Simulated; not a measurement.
GaMo2N:
```xyz
8
Lattice="2.8459 0.0000 0.0000 -1.4229 2.4646 0.0000 0.0000 0.0000 14.2474" Properties=species:S:1:pos:R:3 pbc="T T T"
Ga     0.0000     1.6431    10.6856
Ga     1.4229     0.8215     3.5619
Mo     0.0000     1.6431     1.3622
Mo     1.4229     0.8215     8.4859
Mo     1.4229     0.8215    12.8852
Mo     0.0000     1.6431     5.7615
N      0.0000     0.0000     0.0000
N      0.0000     0.0000     7.1237
```

Relaxed with PBEsol. Special points in fractions of this cell's reciprocal vectors: Γ (0.000, 0.000, 0.000); M (0.500, 0.000, 0.000); K (0.333, 0.333, 0.000); A (0.000, 0.000, 0.500); L (0.500, 0.000, 0.500); H (0.333, 0.333, 0.500).

Q: List the band energies nearest the Fermi level at these points for the unnamed program at the PBEsol level (PAW).

A: In eV from the Fermi level; about four levels below and three above (degenerate sets whole), none deeper than 8.9 eV; points with the same levels are listed once.

```tsv
k	below	above
Γ	-1.56 -1.56 -0.49 -0.47	0.14 0.14 0.15 0.15
M	-2.72 -2.48 -1.56 -1.30	0.14 0.15 0.52
K	-2.35 -1.94 -0.33 -0.33	0.34 0.34 0.82
A	-1.58 -1.58 -1.58 -1.58 -0.48 -0.48	0.14 0.14 0.14 0.14
L	-2.59 -2.59 -1.45 -1.45	0.32 0.32 0.65 0.65
H	-2.15 -2.15 -0.36 -0.36	0.66 0.66 0.69 0.69
```

Space group P6_3/mmc. The start of the workflow was typed in or built on a structure type; neither database checked (COD, Materials Project) lists it. Whether it is the stable phase at ambient conditions was not checked. Symmetry was held in the PBEsol relaxation; its stability against distortions is not shown here. The workflow began spin-polarised and lost its moments. Scalar-relativistic: spin–orbit coupling is off unless named, which matters more the heavier the elements.

Potentials: the earlier of the program's two PAW sets. The files were generated under PBE; for other functionals the program regenerates the frozen cores, and for LDA and PBEsol the local potential too.
